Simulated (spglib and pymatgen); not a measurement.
**BeSe in F-43m**

Space group F-43m (No. 216); a = b = c = 5.1679 Å, α = β = γ = 90.00°

```
atom  site  symmetry       x       y       z
----  ----  --------  ------  ------  ------
Be      4a      -43m  0.0000  0.0000  0.0000
Se      4c      -43m  0.2500  0.2500  0.2500
```

Question: Decompose the zone-centre vibrations into irreducible representations and say which are IR or Raman active.

Answer: Point group -43m, 2 atoms in the primitive cell, 6 modes. Γ = 2T2. Acoustic: T2. IR active: T2. Raman active: T2. Silent: none. (Labels as in phonopy's character tables, standard setting.)

Coordinates from mp-1541 of the Materials Project (computed, not measured). (spglib and pymatgen; tolerance 0.01 Å.)
